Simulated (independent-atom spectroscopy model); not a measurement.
**Neutron scattering length density of YRu₂**

Material: YRu₂, density 9.118 g/cm³ (from a DFT-relaxed cell). Calculated from tabulated bound coherent scattering lengths (real part) and cross sections, with absorption scaled as 1/v; nuclear scattering only.

Wavelength 2.5 Å.

* Scattering length density: 4.11 × 10⁻⁶ Å⁻²
* Critical q: 0.0144 Å⁻¹
* Absorption coefficient: 0.168 cm⁻¹
* Incoherent coefficient: 0.0179 cm⁻¹
* N × coherent cross section (no crystal structure): 0.377 cm⁻¹
* 1/e length, absorption and incoherent: 53.8 mm
* X-ray scattering length density at Cu Kα (rₑNΣf₁, Henke): 67.5 × 10⁻⁶ Å⁻²
